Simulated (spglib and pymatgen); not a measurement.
## ScAs structure problem

Space group Fm-3m (No. 225); a = b = c = 5.482 Å, α = β = γ = 90.00°

```json
[
 {"atom": "Sc", "site": "4a", "symmetry": "m-3m", "x": "0.0000", "y": "0.0000", "z": "0.0000"},
 {"atom": "As", "site": "4b", "symmetry": "m-3m", "x": "0.5000", "y": "0.5000", "z": "0.5000"}
]
```

### Question
Which reflections appear in the electron diffraction pattern down [210]?

### Answer
one of each Friedel pair, out to 0.89 1/Å (kinematic intensities, thin crystal, no double diffraction; above 0.5 % of the strongest):

```tsv
hkl	g (1/Å)	d (Å)	I (%)
002	0.365	2.741	100
004	0.730	1.371	24
2 -4 0	0.816	1.226	18
2 -4 2	0.894	1.119	15
2 -4 -2	0.894	1.119	15
```

Structure: Materials Project mp-2052, relaxed with DFT. Analysis: spglib and pymatgen, 0.01 Å.
